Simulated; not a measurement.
GaSiSnN:
```
GaSiSnN
1.0
    1.88285     1.08706     6.14372
   -1.88285     1.08706     6.14372
    0.00000    -2.17413     6.14372
Ga N Sn Si
1 1 1 1
Direct
  0.01075   0.01075   0.01075
  0.11950   0.11950   0.11950
  0.48974   0.48974   0.48974
  0.63004   0.63004   0.63004
```

Relaxed with r²SCAN.

Question: Give the Bader charges and basin volumes of the independent atoms, the unnamed program at the r²SCAN level (PAW).

Answer: 

| atom | Bader charge (e) | Bader volume (Å³) |
|---|---|---|
| Ga1 | +0.44 | 16.1 |
| N2 | -1.45 | 15.8 |
| Sn3 | +1.25 | 21.3 |
| Si4 | -0.24 | 22.2 |

Space group R3m. The start of the workflow was typed in or built on a structure type; neither database checked (COD, Materials Project) lists it. Its standing as an ambient phase is unchecked. The cell was relaxed with r²SCAN under the symmetry of its start; its stability against distortions is not shown here. Its formation energy is positive at this level, so the cell may be metastable or incomplete. Spin–orbit coupling is left out wherever it is not named.

Potentials: the earlier of the program's two PAW sets. The files were generated under PBE; for other functionals the program regenerates the frozen cores, and for LDA and PBEsol the local potential too.
